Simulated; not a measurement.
AlPd (CsCl type, Pm-3m) at seven volumes, the unnamed program at the PBEsol level (PAW), scaled uniformly. One row is withheld.

```tsv
V (Å³/atom)	P (GPa)
12.808	20.01
13.231	?
13.653	5.57
14.075	0.00
14.497	-4.70
14.920	-8.67
15.342	-12.01
```

Task: Fit the shown pressures and predict the withheld one.

Result: Third-order Birch–Murnaghan: P = (3/2)B₀(x^(7/2) − x^(5/2))[1 + (3/4)(B′ − 4)(x − 1)] with x = (V₀/V)^(2/3). Least squares on the six rows gives V₀ = 14.075 Å³/atom, B₀ = 170.2 GPa, B′ = 4.65. At V = 13.231, x = 1.0421 and P = 12.16 GPa. The run itself gave 12.17 GPa.

The start of the workflow was typed in or built on a structure type; the Crystallography Open Database copy checked does not list it. Whether it is the stable phase at ambient conditions was not checked. The PBEsol relaxation kept the symmetry of its start; its stability against distortions is not shown here. The run is not spin-polarised.

Potentials: the later of the program's two PAW sets.
